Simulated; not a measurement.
Here is the system:

Ti:
```xyz
2
Lattice="2.9017 0.0000 0.0000 -1.4508 2.5129 0.0000 0.0000 0.0000 4.5852" Properties=species:S:1:pos:R:3 pbc="T T T"
Ti     0.0000     1.6753     1.1463
Ti     1.4508     0.8376     3.4389
```

This is the PBEsol-relaxed structure. x, y and z are the axes in which the lattice vectors are written.

All from plane-wave PAW PBEsol, unless another level is named. Estimate the Young's modulus.

105 GPa.

Next, the elastic constants (relaxed ions, GPa)?

C11 = 168, C12 = 104, C13 = 83.1, C33 = 199, C44 = 38.8.

Space group P6_3/mmc (hcp (Mg type)). The cell was relaxed with PBEsol under the symmetry of its start; of distortions, only those at the zone centre were tested. No spin polarisation was allowed. As this level gives no gap, shear constants depend on the k-mesh and smearing (Fermi–Dirac, 0.1 eV here). On the denser mesh and wider smearing of the elastic run this cell carries a stress of 0.3 GPa.

Potentials: the earlier of the program's two PAW sets. The files were generated under PBE; for other functionals the program regenerates the frozen cores, and for LDA and PBEsol the local potential too.
